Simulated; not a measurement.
SnS in space group Cmcm (No. 63; Sn on 4c, S on 4c), PBEsol (plane waves, PAW), all energies at zero smearing, with the estimated change up to a 700 eV cutoff added, with one set of potentials and settings (totals compare only within such a set). Cell of 4 atoms (2 Sn, 2 S): -13671.256 eV.

| element | reference phase | E (eV/atom) |
|---|---|---|
| Sn | I4_1/amd, 2 atoms in the cell | -5949.7830 |
| S | Fddd, 32 atoms in the cell | -884.8920 |

Formation energy per atom, worked out: (-13671.256 − 2×(-5949.7830) − 2×(-884.8920))/4 = -0.476 eV/atom (-46 kJ per mol of atoms), at 0 K, without zero-point energy or fitted corrections.

The workflow started from an entry of the Crystallography Open Database (COD, 905 K), which files this formula under 3 space groups. It is not the phase usual at ambient conditions (space group No. 62). The PBEsol relaxation kept the symmetry of its start; whether a distortion lowers the energy is not shown. The references are the lowest solids computed at this level, not always the standard phases. Scalar-relativistic: spin–orbit coupling is off unless named, which matters more the heavier the elements.

Potentials: the later of the program's two PAW sets.
